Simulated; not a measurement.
Starting cell, As (A7 type, space group R-3m):

```
As
1.0
    1.87270     1.08120     3.25149
   -1.87270     1.08120     3.25149
    0.00000    -2.16240     3.25149
As
2
Direct
  0.23274   0.23274   0.23274
  0.76726   0.76726   0.76726
```

In this cell atom 2 (As, nearest neighbour As at 2.517 Å; its periodic images, the nearest 3.745 Å away, move with it) is moved by s along Cartesian [110], unit vector (0.707, 0.707, 0.000); all other atoms and the cell stay fixed.

Level of theory: PBEsol-D3(BJ) (plane waves to 420 eV, PAW, scalar-relativistic). k mesh 12×12×12 (Γ-centred), Fermi-Dirac smearing 0.05 eV. E stands for the smeared free energy. With partly filled bands, energies and forces of such displacements shift with the k mesh and the smearing. F⊥ is the part of the force across the line. As was relaxed with its symmetry unable to fall, on a denser k mesh (15×15×15), so at s = 0 a force of 0.014 eV/Å along z remains on each atom here; it is part of F⊥ and matters at small s. ΔE is measured from the undisplaced structure.

**Question.** Give the computed ΔE (meV/cell) and |F⊥| (eV/Å) at s (Å) = -0.250, -0.200, -0.050, 0.050, 0.100, 0.150, 0.200, 0.250.

**Answer.** 
```json
[
 {"s (Å)": "-0.250", "ΔE (meV/cell)": "126", "|F⊥| (eV/Å)": "0.700"},
 {"s (Å)": "-0.200", "ΔE (meV/cell)": "76", "|F⊥| (eV/Å)": "0.462"},
 {"s (Å)": "-0.050", "ΔE (meV/cell)": "4", "|F⊥| (eV/Å)": "0.021"},
 {"s (Å)": "0.050", "ΔE (meV/cell)": "4", "|F⊥| (eV/Å)": "0.021"},
 {"s (Å)": "0.100", "ΔE (meV/cell)": "15", "|F⊥| (eV/Å)": "0.113"},
 {"s (Å)": "0.150", "ΔE (meV/cell)": "32", "|F⊥| (eV/Å)": "0.254"},
 {"s (Å)": "0.200", "ΔE (meV/cell)": "57", "|F⊥| (eV/Å)": "0.431"},
 {"s (Å)": "0.250", "ΔE (meV/cell)": "90", "|F⊥| (eV/Å)": "0.638"}
]
```

(A displaced cell: forces are minus the slopes of the energy, force constants its curvatures, and phonons follow from these.)
